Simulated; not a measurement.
Question: Each is relaxed and computed with plane-wave PAW PBEsol. Which is the only metal?
A. BAs, CsCl type
B. MgO, CsCl type
C. GaAs, P4_2/mnm (Ga on 4g, As on 4f)
D. AlBN2, chalcopyrite

Answer: A, BAs, CsCl type. BAs: metal; GaAs: gap 0.48 eV; AlBN2: gap 2.69 eV (direct); MgO: gap 2.47 eV (indirect). Typed or built starts, not in the databases checked: BAs, CsCl type; GaAs, P4_2/mnm (Ga on 4g, As on 4f); AlBN2, chalcopyrite. Not the usual ambient phase: BAs, CsCl type; GaAs, P4_2/mnm (Ga on 4g, As on 4f); MgO, CsCl type. Unstable at this level: BAs, CsCl type; MgO, CsCl type. All cells were relaxed under the symmetry of their starts (and spin orders); stability against distortions was not tested throughout. Scalar-relativistic: spin–orbit coupling is off unless named, which matters more the heavier the elements.

Potentials: the earlier of the program's two PAW sets. The files were generated under PBE; for other functionals the program regenerates the frozen cores, and for LDA and PBEsol the local potential too.
